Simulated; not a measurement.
All numbers below come from DFT r2SCAN, scalar-relativistic, plane waves, PAW.

Cutoff 500 eV; k points 20×20×20 on the computed 3-atom cell (Γ-centred); Gaussian smearing, width 0.10 eV; no spin polarisation.

```yaml
crystal:
  lattice:
    - [-1.56379, 1.56379, 5.32402]
    - [1.56379, -1.56379, 5.32402]
    - [1.56379, 1.56379, -5.32402]
  atoms:
    - { symbol: Ti, position: [0.68029, 0.68029, 0.00000] }
    - { symbol: Ti, position: [0.31971, 0.31971, 0.00000] }
    - { symbol: Rh, position: [0.00000, 0.00000, 0.00000] }
```

**Question.** Is this geometry at equilibrium? Which atom feels the largest force?

**Answer.** It isn't. Atom 2 (Ti) feels (0.00, 0.00, 3.27) eV/Å, 3.267 eV/Å in size, and symmetry-related atoms feel the same size.

**Question.** Give all forces and the stress.

**Answer.**
```tsv
atom	Fx	Fy	Fz
Ti1	0.000	0.000	-3.267
Ti2	0.000	0.000	3.267
Rh3	0.000	0.000	0.000
```
Stress (GPa, compression positive):
```
-12.51   0.00   0.00
  0.00 -12.51   0.00
  0.00   0.00 -21.15
```

Time and hardware: the r2SCAN single point behind this (3 atoms in its input) took 3.1 min (wall time) on one thread (processor not recorded). The command was `dft run input.yaml --threads 1 --pin off --max-ram 1331MiB --backend cpu --events-out ev --progress --plain --runs-dir out`. The program was a development build.
